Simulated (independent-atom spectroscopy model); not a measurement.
# X-ray fluorescence of Mg₃TiB₂O₈

Material: Mg₃TiB₂O₈, density 3.218 g/cm³ (from a DFT-relaxed cell). Calculated with the Sherman equation for a thick sample under monochromatic light: primary fluorescence only, ideal detector. Only a fixed set of main lines is modelled (Kα, Kβ; from Sc Lℓ, Lη, Lα, Lβ1-4,6,15, Lγ1-3; from Gd Mα and Mβ, which are rough), and Siegbahn partners within 80 eV are merged at their weighted mean. Lines under 1 keV or 0.3 % are left out.

Input settings:

```yaml
task: "xrf"
elements: ["Mg", "Ti", "B", "O"]
counts: [3, 1, 2, 8]
density: 3.218   # g/cm^3
photon_energy: 17.479   # keV
incidence_angle: 90   # deg
take_off_angle: 30   # deg
```

Conditions: 17.479 keV photons, incidence 90°, take-off 30° from the surface.

```tsv
energy (keV)	assignment	relative intensity	depth (μm)
4.509	Ti Kα1,2	100.0	14
4.932	Ti Kβ1,3	16.7	18
```

The depth is the 1/e sampling depth of each line in this geometry.

No peak is listed for Mg, B, O: its lines are not excited, lie outside the range or fall under the cut.
